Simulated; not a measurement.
According to DFT-r²SCAN with PAW potentials, C in the hexagonal phase (P6_3/mmc; C on 4f, C on 4f, C on 4e) relaxes to a = 2.512 Å, c = 12.392 Å. C on 4f has 4 nearest neighbours from 1.54 Å (tetrahedral); C on 4f has 4 nearest neighbours from 1.54 Å (tetrahedral); C on 4e has 4 nearest neighbours from 1.54 Å (tetrahedral).

The Kohn–Sham gap is 4.66 eV (indirect). The valence maximum lies at Γ and the conduction minimum on the Γ–M line, 73 % of the way from Γ (6 equivalent valleys). The screened hybrid HSE06 puts the gap at 5.61 eV. The electron mass is 0.23, 0.66, 1.3 mₑ (principal values).

An equation-of-state fit gives a bulk modulus of 4510 kbar. The relaxed-ion elastic constants in GPa are C11 = 1220, C12 = 93.7, C13 = 41.6, C33 = 1270, C44 = 512. The elastic constants imply a Debye temperature near 2280 K. Perturbation theory gives ε∞ = 5.72 (xx = yy), 5.88 (zz). The phonon dispersion is stable (no imaginary branch). The highest mode at Γ lies at 1337 cm⁻¹.

The first step of the workflow began from a Materials Project structure, measured or hypothetical. Its sites differ from those of the usual phase in this space group: another stacking or structure type. The r²SCAN relaxation kept the symmetry of its start.

Potentials: the later of the program's two PAW sets.
